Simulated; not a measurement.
A plane-wave DFT run (scalar-relativistic PAW potentials unless the input names others): input and command.

```yaml
crystal:
  lattice:
    - [1.4158121463, 0.881602432, 4.2094313734]
    - [-1.4098036207, 0.9165753207, 4.2006294719]
    - [0.0332916729, -1.5361764292, 4.1542126205]
  atoms:
    - { symbol: Li, position: [0.0525328543, -0.0494860104, -0.0479710444] }
    - { symbol: H, position: [0.4106756964, 0.5888440155, 0.5098901642] }
    - { symbol: F, position: [0.4572191417, 0.3147567435, 0.4583641542] }
    - { symbol: F, position: [0.5795723076, 0.6458852513, 0.579716726] }
basis:
  ecutwfc: 420
kpoints:
  mp_grid: { grid: [9, 9, 9] }
hamiltonian:
  xc: pbe
  pseudopotentials: { kind: nc }
scf:
  occupations: { method: gaussian, width: 0.02 }
output:
  forces: true
  eigenvalues: true
  stress: true
```

```bash
dft run input.yaml --threads 1 --pin off --max-ram 1331MiB --backend cpu --events-out ev --progress --plain --runs-dir out
```

Abridged log:
```
Warning: basis.ecutwfc = 420 eV is below the records' recommended 1320 eV, and the density's cutoff is lower with it unless basis.ecutrho_ratio is high enough to keep the records' density cutoff: compare with a run at a higher cutoff
Basis set: ecut = 420 eV, 563 PW (Γ), FFT grids on a1−a3, −a1+a2, a3, exchange–correlation on 40×40×60 points (8 copies of the dense FFT grid, shifted against one another)
Bands: 13, of which v1, the nominal top of the filled ones, is band 9 counted from 1 (8 counted from 0)
Symmetry: 1 space group operations
k-points: 365 of 729 (time reversal used)
SCF iter   1: F=—  HF=-1525.525401 eV  |F-HF|=—  |Δ(HF+E_count)|=         —  Δρ=4.22e-1  dr2=1.71e1  ethr=3.10e-3  ⟨swp⟩=6.0  Hψ=31027  notcnv=0
SCF iter   2: F=—  HF=-1520.023333 eV  |F-HF|=—  |Δ(HF+E_count)|=    5.50e0  Δρ=1.40e-1  dr2=1.31e0  ethr=3.10e-3  ⟨swp⟩=3.0  Hψ=16061  notcnv=0
SCF iter   3: F=—  HF=-1519.922785 eV  |F-HF|=—  |Δ(HF+E_count)|=   1.01e-1  Δρ=7.30e-2  dr2=2.04e-1  ethr=3.10e-3  ⟨swp⟩=2.4  Hψ=10604  notcnv=0
SCF iter   4: F=—  HF=-1519.967753 eV  |F-HF|=—  |Δ(HF+E_count)|=   4.50e-2  Δρ=2.12e-2  dr2=4.19e-2  ethr=1.13e-3  ⟨swp⟩=2.2  Hψ=8762  notcnv=0
SCF iter   5: F=—  HF=-1519.961447 eV  |F-HF|=—  |Δ(HF+E_count)|=   6.31e-3  Δρ=3.23e-3  dr2=7.84e-4  ethr=2.33e-4  ⟨swp⟩=2.7  Hψ=12045  notcnv=0
SCF iter   6: F=—  HF=-1519.961534 eV  |F-HF|=—  |Δ(HF+E_count)|=   8.72e-5  Δρ=1.06e-3  dr2=4.25e-5  ethr=4.35e-6  ⟨swp⟩=2.6  Hψ=6894  notcnv=0
SCF iter   7: F=—  HF=-1519.960388 eV  |F-HF|=—  |Δ(HF+E_count)|=   1.15e-3  Δρ=1.67e-4  dr2=1.51e-6  ethr=2.36e-7  ⟨swp⟩=2.1  Hψ=7865  notcnv=0
SCF iter   8: F=-1519.960390 eV  HF=-1519.960390 eV  |F-HF|=3.09e-8  |Δ(HF+E_count)|=   1.32e-6  Δρ=2.10e-5  dr2=2.42e-8  ethr=5.56e-10  ⟨swp⟩=4.5  Hψ=24212  notcnv=0
SCF 1 converged in 8 iterations: F = -1519.960390 eV  dr2 = 2.42e-8
SCF converged after 8 iterations
Free energy (F): -1519.960390 eV
Harris-Foulkes:  -1519.960390 eV  (|F-HF|=3.09e-8)
Internal energy: -1519.960390 eV  (E = F + TS)
E sigma→0 (E₀):  -1519.960390 eV
Fermi energy:    4.735375 eV
--- Forces (eV/Å), atoms counted from 1 ---
  atom   1  Li    -2.50012727    -1.41079298     2.23476929
  atom   2  H      1.65304243    -0.07404802    -0.86012285
  atom   3  F     -1.00927206     0.43745830     2.95590992
  atom   4  F      1.85632138     1.04799537    -4.33024101
--- Stress (GPa, compression-positive) ---
       23.139782      13.654493      -8.787216
       13.654493      27.331032      -2.044208
       -8.787216      -2.044208      15.512844
  P = ⅓ Tr σ = 21.9946 GPa (219.946 kbar)
```

Apart from outputs and empty bands, the input differs from a reference run on usual settings in hamiltonian.pseudopotentials: not typed → {"kind": "nc"}. The reference, at the same geometry (not necessarily relaxed), gave pressure 16.90 GPa, largest force 5.184 eV/Å, gap on the mesh 7.19 eV. This run converged in 8 SCF iterations (reference: 6) with a total energy on another zero, pressure 21.99 GPa, largest force 4.827 eV/Å, gap on the mesh 5.59 eV. 

Cost: of two timed runs behind this (inputs of 4 atoms), the shorter took 16 s of wall time and the longer 18 s, on one thread (processor not recorded). Of these: PBE single point, 16 s. The program was a development build.
